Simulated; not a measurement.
**ZrB2: field gradients at two levels of theory**

Cell: a COD entry, whose atoms a relaxation with PBE at fixed cell left in place.

```
Zr B
1.0
     3.17000    0.00000    0.00000
    -1.58500    2.74530    0.00000
     0.00000    0.00000    3.53300
Zr B
1 2
Direct
  0.00000 0.00000 0.00000
  0.33333 0.66667 0.50000
  0.66667 0.33333 0.50000
```

Sites (sets of like atoms) are named by element and the number of their first atom in this list.

First run. The numbers come from a DFT calculation (PBE, plane waves and PAW, scalar-relativistic, 420 eV cutoff, Γ-centred 17×17×13 k-points, Fermi–Dirac smearing 0.05 eV).

| site | atom | V_zz (10²¹ V/m²) | η |
| --- | --- | --- | --- |
| Zr | 1 | 4.54 | 0.00 |
| B | 2 | 0.058 | 0.00 |

Second run. The same atoms and settings, except that the functional is LDA.

**Question.** Given the first result, estimate the second.

**Answer.** 

```tsv
site	atom	V_zz	η	change of V_zz
Zr	1	4.83	0.00	+0.29
B	2	0.071	0.00	+0.01
```

The largest change of V_zz is on Zr, from 4.54 to 4.83. In per cent, |V_zz| changes by +6 on Zr (all sites that start above 2).

The run finds no gap above 0.1 eV (a metal, or nearly one), so the gradients can move by 10 % or more with the k-mesh. Without spin–orbit coupling (the program notes it for Zr) the gradients can shift by some per cent, and by up to a factor of two, as the program warns.
For the second run: At this cell the LDA pressure is -9 GPa, so with LDA the cell would shrink if it were relaxed.

Time and hardware: of two timed runs behind this (inputs of 3 atoms), the shorter needed 2.1 s of wall time and the longer 2.3 s, on 4 threads of Intel Xeon Platinum 8375C (Ice Lake). Launch command: `dft run input.yaml --threads 4 --pin off --max-ram 10240MiB --backend cpu --events-out ev --progress --plain --runs-dir out`. The hosts were shared with other jobs. The program was a development build.
